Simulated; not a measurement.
NiO (rock salt, Fm-3m) at seven volumes, HSE06 in a plane-wave PAW code, shape and atoms relaxed at each. One row is withheld.

```
V (Å³/atom)  P (GPa)  gap on the k-mesh (eV)
-----------  -------  ----------------------
8.278              ?                       ?
8.551          15.00                    4.71
8.824           6.90                    4.66
9.097           0.01                    4.51
9.370          -5.85                    4.31
9.643         -10.82                    4.11
9.916         -15.06                    3.93
```

Fit the shown pressures and predict the withheld one.

P = (3/2)B₀(x^(7/2) − x^(5/2))[1 + (3/4)(B′ − 4)(x − 1)] with x = (V₀/V)^(2/3). Least squares on the six rows gives V₀ = 9.097 Å³/atom, B₀ = 211 GPa, B′ = 4.41. At V = 8.278, x = 1.0649 and P = 24.52 GPa. The run itself gave 24.55 GPa.

Do the same for the gap.

A parabola in y = ln(V/V₀) gives E_g = 4.50 + (-5.0)y + (-20)y² eV; at y = -0.0943 that is 4.79 eV. The run gave 4.75 eV.

The cell was relaxed with HSE06 under the symmetry of its start, as lowered by the spin order. Magnetic state: antiferromagnetic, chosen from 3 collinear starts compared on coarse meshes with r²SCAN (ties went to the first, and starts can fall back to one state), not a proven ground state. Textbook magnetic order: antiferromagnetic. Other orbital occupations within this spin state were not tried.

Potentials: the later of the program's two PAW sets.
